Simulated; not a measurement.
Given:

LiSn:
```
LiSn
1.0
    5.19993     0.00000     0.00000
    0.00000     3.16344     0.00000
   -2.03280     0.00000     7.51955
Li Sn
3 3
Direct
  0.72376   0.50000   0.67312
  0.27624   0.50000   0.32688
  0.50000   0.50000   0.00000
  0.76789   0.00000   0.33985
  0.23211   0.00000   0.66015
  0.00000   0.00000   0.00000
```

This is the r²SCAN-relaxed structure.

Question: All from the unnamed program at the r²SCAN level (PAW), unless another level is named. Predict the density of states at the Fermi level.

Answer: 0.25 states/eV per atom (mean over ±0.08 eV).

Question: Give the formation energy from the elements (no fitted shifts).

Answer: -0.32 eV/atom.

Space group P2/m. The first step of the workflow began from a Materials Project structure, measured or hypothetical; the Crystallography Open Database files this formula in space group No. 10, but the cells were not matched. Its standing as an ambient phase is unchecked. The r²SCAN relaxation kept the symmetry of its start; its stability against distortions is not shown here. The references are the lowest solids computed at this level, not always the standard phases. Scalar-relativistic: spin–orbit coupling is off unless named, which matters more the heavier the elements.

Potentials: the later of the program's two PAW sets.
